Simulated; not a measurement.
Given:

TlBr:
```yaml
crystal:
  lattice:
    - [3.99124, 0.00000, 0.00000]
    - [0.00000, 3.99124, 0.00000]
    - [0.00000, 0.00000, 3.99124]
  atoms:
    - { symbol: Tl, position: [0.00000, 0.00000, 0.00000] }
    - { symbol: Br, position: [0.50000, 0.50000, 0.50000] }
```

This is the r²SCAN+D4-relaxed structure.

All from plane-wave PAW r²SCAN+D4, unless another level is named. Estimate the electron effective mass.

0.18, 0.25, 0.25 mₑ (principal values).

Predict the formation energy from the elements (no fitted shifts).

-0.98 eV/atom.

Predict the weight of the conduction-edge state by species (Voronoi cells).

Tl 70 %, Br 30 %.

What about the valence-band maximum?

at X.

Space group Pm-3m (CsCl type). The r²SCAN+D4 relaxation kept the symmetry of its start; phonons on a q-mesh show no instability. The references are the lowest solids computed at this level, not always the standard phases. Scalar-relativistic: spin–orbit coupling is off unless named, which matters more the heavier the elements.

Potentials: the later of the program's two PAW sets.

Edges and masses are those of Kohn–Sham bands, whose gap is no quasiparticle gap.
